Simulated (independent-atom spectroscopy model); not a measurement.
## Sc₃NiC₄: ion backscattering

Material: Sc₃NiC₄, density 4.491 g/cm³ (from a DFT-relaxed cell). Calculated for a thin film: kinematic factor at the mean atomic weight, Rutherford cross section in the laboratory frame with L'Ecuyer screening, area = atoms × cross section. Energy loss, isotope splitting and nuclear resonances are left out, resolution is ideal, and atoms about as light as the ion give no peak.

Input settings:

```yaml
task: "rbs"
elements: ["Sc", "Ni", "C"]
counts: [3, 1, 4]
density: 4.491   # g/cm^3
ion: "Li"
ion_energy: 3.0   # MeV
scattering_angle: 170   # deg
```

Conditions: 3 MeV ⁷Li ions, scattering angle 170°.

| energy (keV) | assignment | relative intensity | kinematic factor | cross section (b/sr) |
| --- | --- | --- | --- | --- |
| 210 | C | 5.0 | 0.0702 | 0.0208 |
| 1606 | Sc | 100.0 | 0.5354 | 0.551 |
| 1862 | Ni | 60.4 | 0.6208 | 0.998 |

Question: How do the shares of the listed intensity compare with the atomic fractions?

Answer: Sc: 60.5 % of the intensity, 37.5 % of the atoms; Ni: 36.5 % of the intensity, 12.5 % of the atoms; C: 3.0 % of the intensity, 50.0 % of the atoms. The Rutherford cross section grows roughly as Z².
